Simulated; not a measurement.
Question: Monolayer Ba2N (1T M2X-type, P-3m1 in the vacuum cell, 3 atoms) is relaxed with r²SCAN+D4 in a plane-wave PAW code. What in-plane lattice and thickness result?

Answer: a = 3.954 Å; 2.99 Å between the outermost nuclei.

Electronic character: metallic. Work function: 3.16 eV. Gap with spin–orbit coupling: none. Bader charges: Ba +0.91, N -1.83 e.

The layer was typed in or built on a layer type; whether it exists free-standing was not checked. The cell was relaxed with r²SCAN+D4 under the symmetry of its start; whether a distortion lowers the energy is not shown. With an odd number of electrons in the cell and no spin polarisation, the count alone makes it a metal. Scalar-relativistic: spin–orbit coupling is off unless named, which matters more the heavier the elements.

Potentials: the later of the program's two PAW sets.
